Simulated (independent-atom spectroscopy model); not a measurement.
Simulated characterisation of Ca₃Al₂Ge₂

Density 3.05 g/cm³ (from a DFT-relaxed cell); formula mass 319 g/mol; mass fractions Ca 37.7 %, Al 16.9 %, Ge 45.5 %.

**Core-loss edges.** Calculated core-loss signals from Born partial cross sections, each subshell integrated from its own tabulated edge; fine structure, white lines and giant resonances are missing. Listed are K, p, d and f edges from 35 to 3200 eV; where a pair is split by more than 0.35 of the window only the lower edge is given, and overlap of windows is ignored.

Conditions: 100 keV beam, collection semi-angle 10 mrad, window 100 eV.

```csv
edge (eV),assignment,relative intensity,cross section (b)
72,"Al L2,3",100.0,158000
121,"Ge M2,3",8.4,13300
346,"Ca L2,3",12.0,12700
1217,"Ge L2,3",0.29,455
1559,Al K,0.041,65.5
```

**X-ray fluorescence.** Calculated with the Sherman equation for a thick sample under monochromatic light: primary fluorescence only, ideal detector. Only a fixed set of main lines is modelled (Kα, Kβ; from Sc Lℓ, Lη, Lα, Lβ1-4,6,15, Lγ1-3; from Gd Mα and Mβ, which are rough), and Siegbahn partners within 80 eV are merged at their weighted mean. Lines under 1 keV or 0.3 % are left out.

Conditions: 17.479 keV photons, incidence 60°, take-off 40° from the surface.

```tsv
energy (keV)	assignment	relative intensity	depth (μm)
3.690	Ca Kα1,2	1.7	5.1
9.876	Ge Kα1,2	100.0	25
10.980	Ge Kβ1,3	17.4	30
11.101	Ge Kβ2	0.39	31
```

The depth is the 1/e sampling depth of each line in this geometry.

**Photoelectron survey.** Simulated survey. Each area is atoms × Dirac-Hartree-Slater cross section × dipole angular factor (unpolarised light) × TPP-2M mean free path, with flat transmission and tabulated elemental binding energies, so there are no chemical shifts. The TPP-2M gap parameter is set to 0, which shortens the paths if the solid is an insulator. At this photon energy non-dipole terms are ignored and TPP-2M is extrapolated. Listed are full shells bound by more than 14 eV, with kinetic energy above 150 eV and area above 1 % of the strongest (a doublet is listed only if both partners pass the cuts on binding and kinetic energy, and then whole if its stronger partner passes 1 %); Auger lines and the 2s levels of N, O and F are left out, and shallow levels are bands in real solids.

Conditions: photon energy 2984.3 eV, 90° between source and analyser.

Peaks as binding energy (eV) (assignment, relative intensity): 25.4 (Ca 3p, 3.6), 29.2 (Ge 3d5/2, 2.5), 29.8 (Ge 3d3/2, 1.7), 44.3 (Ca 3s, 5.4), 72.6 (Al 2p, 1.8), 117.8 (Al 2s, 6.2), 120.8 (Ge 3p3/2, 16.8), 124.9 (Ge 3p1/2, 8.9), 180.1 (Ge 3s, 14.3), 346.2 (Ca 2p3/2, 20.4), 349.7 (Ca 2p1/2, 10.6), 438.4 (Ca 2s, 36.5), 1217.0 (Ge 2p3/2, 100.0), 1248.1 (Ge 2p1/2, 52.0), 1414.6 (Ge 2s, 55.2), 1559.0 (Al 1s, 63.5).

**Photon attenuation.** Computed as the mass-weighted sum of elemental attenuation coefficients from the Elam tables.

```tsv
hν (keV)	μ/ρ (cm²/g)	half-value layer (mm)	photo (%)	coherent (%)	incoherent (%)
1.93	2091	0.00109	99.8	0.2	0.0
10	56.61	0.0401	97.8	2.1	0.2
16.7	40.51	0.0561	98.2	1.5	0.3
17.48	35.77	0.0635	98.0	1.6	0.3
30	8.025	0.283	95.0	3.4	1.6
40	3.607	0.630	91.5	4.7	3.8
150	0.1996	11.4	30.8	8.4	60.9
356	0.1009	22.5	4.7	3.1	92.1
391	0.09603	23.7	3.8	2.7	93.4
661.7	0.07412	30.7	1.3	1.3	97.5
```
